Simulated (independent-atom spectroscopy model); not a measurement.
## X-ray reflectivity of MgF₂ / MgO

Simulated: specular X-ray reflectivity by Parratt recursion with Névot-Croce roughness and Henke factors; no beam divergence or background; θ is the grazing angle of incidence, not 2θ. Photon energy 6930.3 eV; layers from the top.

```
layer  density (g/cm³)  thickness (nm)  roughness of its top (nm)
 MgF₂             3.08            9.87                       0.48
  MgO             3.58       substrate                       0.93
```

(θ (°), log₁₀ R): (0.100, 0.00), (0.150, -0.01), (0.200, -0.01), (0.250, -0.02), (0.300, -0.04), (0.350, -1.29), (0.400, -1.79), (0.450, -1.87), (0.500, -1.94), (0.550, -2.06), (0.600, -2.23), (0.650, -2.43), (0.700, -2.67), (0.750, -2.91), (0.800, -3.12), (0.850, -3.25), (0.900, -3.31), (0.950, -3.34), (1.000, -3.38), (1.050, -3.45), (1.100, -3.55), (1.150, -3.68), (1.200, -3.83), (1.250, -3.98), (1.300, -4.10), (1.350, -4.19), (1.400, -4.24), (1.450, -4.28), (1.500, -4.33), (1.550, -4.39), (1.600, -4.47), (1.650, -4.57), (1.700, -4.67), (1.750, -4.77), (1.800, -4.87), (1.850, -4.94), (1.900, -5.01), (1.950, -5.06), (2.000, -5.12), (2.050, -5.18), (2.100, -5.26), (2.150, -5.34), (2.200, -5.42), (2.250, -5.50), (2.300, -5.58), (2.350, -5.66), (2.400, -5.73), (2.450, -5.79), (2.500, -5.86), (2.550, -5.93)

The reflectivity stays below one half from 0.35° on. Away from its ends the grid shows no minima deeper than 0.02 in log₁₀ R, and log₁₀ R is -5.9 at 2.55°.
